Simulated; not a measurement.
SnO2 (rutile, P4_2/mnm) under volume change, the unnamed program at the PBE level (PAW), shape and atoms relaxed at each volume.

```json
[
 {"V (Å³/atom)": "11.445", "E − E(relaxed) (meV/atom)": "65.1", "P (GPa)": "20.32", "gap on the k-mesh (eV)": "1.68"},
 {"V (Å³/atom)": "11.823", "E − E(relaxed) (meV/atom)": "27.1", "P (GPa)": "12.26", "gap on the k-mesh (eV)": "1.31"},
 {"V (Å³/atom)": "12.200", "E − E(relaxed) (meV/atom)": "6.4", "P (GPa)": "5.55", "gap on the k-mesh (eV)": "0.98"},
 {"V (Å³/atom)": "12.577", "E − E(relaxed) (meV/atom)": "0.0", "P (GPa)": "0.00", "gap on the k-mesh (eV)": "0.68"},
 {"V (Å³/atom)": "12.955", "E − E(relaxed) (meV/atom)": "5.6", "P (GPa)": "-4.54", "gap on the k-mesh (eV)": "0.42"},
 {"V (Å³/atom)": "13.332", "E − E(relaxed) (meV/atom)": "20.7", "P (GPa)": "-8.18", "gap on the k-mesh (eV)": "0.21"},
 {"V (Å³/atom)": "13.709", "E − E(relaxed) (meV/atom)": "43.4", "P (GPa)": "-11.02", "gap on the k-mesh (eV)": "0.04"}
]
```

What does a third-order Birch–Murnaghan fit give for V₀, B₀ and B′?

V₀ = 12.58 Å³/atom, B₀ = 165 GPa, B′ = 5.7.

The cell was relaxed with PBE under the symmetry of its start; phonons on a q-mesh show no instability. Scalar-relativistic: spin–orbit coupling is off unless named, which matters more the heavier the elements.

Potentials: the later of the program's two PAW sets.
